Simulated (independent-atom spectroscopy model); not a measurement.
X-ray reflectivity of MgO / InP / Si

Calculated: specular X-ray reflectivity by Parratt recursion with Névot-Croce roughness and Henke factors; no beam divergence or background; θ is the grazing angle of incidence, not 2θ. Photon energy 8047.8 eV; layers from the top.

```
layer  density (g/cm³)  thickness (nm)  roughness of its top (nm)
  MgO             3.08            44.1                       0.88
  InP             4.68            3.11                       0.24
   Si             2.33       substrate                       0.52
```

```tsv
θ (°)	log₁₀ R
0.07	0.00
0.09	0.00
0.11	0.00
0.13	-0.01
0.15	-0.01
0.17	-0.01
0.19	-0.01
0.21	-0.01
0.23	-0.02
0.25	-0.05
0.27	-1.25
0.29	-0.57
0.31	-1.84
0.33	-1.07
0.35	-1.12
0.37	-2.30
0.39	-1.69
0.41	-1.40
0.43	-1.79
0.45	-4.10
0.47	-1.94
0.49	-1.76
0.51	-2.14
0.53	-4.93
0.55	-2.34
0.57	-2.07
0.59	-2.31
0.61	-3.46
0.63	-2.90
0.65	-2.39
0.67	-2.45
0.69	-3.06
0.71	-3.82
0.73	-2.80
0.75	-2.65
0.77	-2.95
0.79	-4.07
0.81	-3.41
0.83	-2.96
0.85	-3.01
```

The reflectivity stays below one half from 0.27° on. Away from its ends the grid shows 8 minima deeper than 0.02 in log₁₀ R, and log₁₀ R is -3.0 at 0.85°.
